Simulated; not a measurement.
IrO2:
```cif
data_Ir2O4
_chemical_formula_sum 'Ir2 O4'
_space_group_name_H-M_alt 'P42/mnm'
_space_group_IT_number 136
_space_group_name_Hall '-P 4n 2n'
_cell_length_a 4.43283
_cell_length_b 4.43283
_cell_length_c 3.13663
_cell_angle_alpha 90.000
_cell_angle_beta 90.000
_cell_angle_gamma 90.000
loop_
_atom_site_label
_atom_site_type_symbol
_atom_site_symmetry_multiplicity
_atom_site_Wyckoff_symbol
_atom_site_fract_x
_atom_site_fract_y
_atom_site_fract_z
_atom_site_occupancy
Ir1 Ir 2 a 0.00000 0.00000 0.00000 1
O1 O 4 f 0.30914 0.30914 0.00000 1
```

Relaxed at zero pressure with LDA (plane waves, PAW).

Q: The volume is raised by 6 % and shape and atoms relax at that volume. What pressure results, and how do the axes share the change?

A: -16.0 GPa; a 2.4 %, b 2.4 %, c 1.0 %; the energy rises by 32 meV/atom.

Q: Give the new structure.

A: 
Space group P4₂/mnm (No. 136); a = b = 4.541 Å, c = 3.168 Å, α = β = γ = 90.00°

```csv
atom,site,symmetry,x,y,z
Ir,2a,m.mm,0.0000,0.0000,0.0000
O,4f,m.2m,0.3086,0.3086,0.0000
```

The phase is kept; no other phase was compared at this pressure.

Space group P4_2/mnm (rutile). The cell was relaxed with LDA under the symmetry of its start; of distortions, only those at the zone centre were tested. The run is not spin-polarised. The volume moved by -18 % from the start of the relaxation. Spin–orbit coupling is left out wherever it is not named.

Potentials: the later of the program's two PAW sets.
